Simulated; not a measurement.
GaN:
```
CELL_PARAMETERS angstrom
      0.00000     2.10455     2.10455
      2.10455     0.00000     2.10455
      2.10455     2.10455     0.00000
ATOMIC_POSITIONS crystal
  Ga 0.00000 0.00000 0.00000
  N  0.50000 0.50000 0.50000
```

Relaxed with HSE06. Special points in fractions of this cell's reciprocal vectors: Γ (0.000, 0.000, 0.000); X (0.500, 0.000, 0.500); U (0.625, 0.250, 0.625); K (0.375, 0.375, 0.750); L (0.500, 0.500, 0.500); W (0.500, 0.250, 0.750).

Problem. List the band energies nearest the valence-band maximum at these points for DFT-HSE06 with PAW potentials.

Solution. In eV from the valence-band maximum; up to three levels below and the lowest one above, none deeper than 8.9 eV; … stands for higher levels left out; points with the same levels are listed once.

```csv
k,below,above
Γ,-0.54 -0.54 -0.54,3.68 …
X,-7.82 -3.33 -3.33,1.94 …
U,-6.77 -6.16 -2.33,4.59 …
L,-0.22 -0.22,5.99 …
W,-5.88 -5.88 -4.83,6.71 …
```

Space group Fm-3m (rock salt). This is a known high-pressure phase of the composition, computed here at zero pressure and temperature. The HSE06 relaxation kept the symmetry of its start; whether a distortion lowers the energy is not shown. The structure came from a tenorite-type start, which a PBEsol relaxation had first turned into rock salt; over both relaxations the volume fell by 29 %, nearly all of it in the PBEsol one. The hybrid was solved on an 8×8×8 mesh, the path and, where they were found, the r²SCAN edge points; its band edges are the extreme levels among these. Spin–orbit coupling is left out wherever it is not named.

Potentials: the later of the program's two PAW sets.
